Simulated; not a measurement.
Consider the following.

LiNbO$_{3}$:
Space group R3c, hexagonal axes (No. 161); a = b = 5.1342 Å, c = 13.8266 Å, α = β = 90.00°, γ = 120.00°

```tsv
atom	site	symmetry	x	y	z
Li	6a	3.	0.0000	0.0000	0.2067
Nb	6a	3.	0.0000	0.0000	0.4891
O	18b	1	0.0107	0.3799	0.2583
```
(The calculation used a cell of 10 atoms; values per cell refer to that cell.)

This is the PBEsol-relaxed structure.

Problem. All from the unnamed program at the PBEsol level (PAW), unless another level is named. Give the Born charges (a third of the trace).

Solution. Li +1.15, Nb +7.07, O -2.74 e.

Problem. Predict the electronic dielectric constant ε∞ (DFPT).

Solution. 5.50 (xx = yy), 5.31 (zz).

The cell was relaxed with PBEsol under the symmetry of its start. No spin polarisation was allowed. Scalar-relativistic: spin–orbit coupling is off unless named, which matters more the heavier the elements.

Potentials: the earlier of the program's two PAW sets. The files were generated under PBE; for other functionals the program regenerates the frozen cores, and for LDA and PBEsol the local potential too.
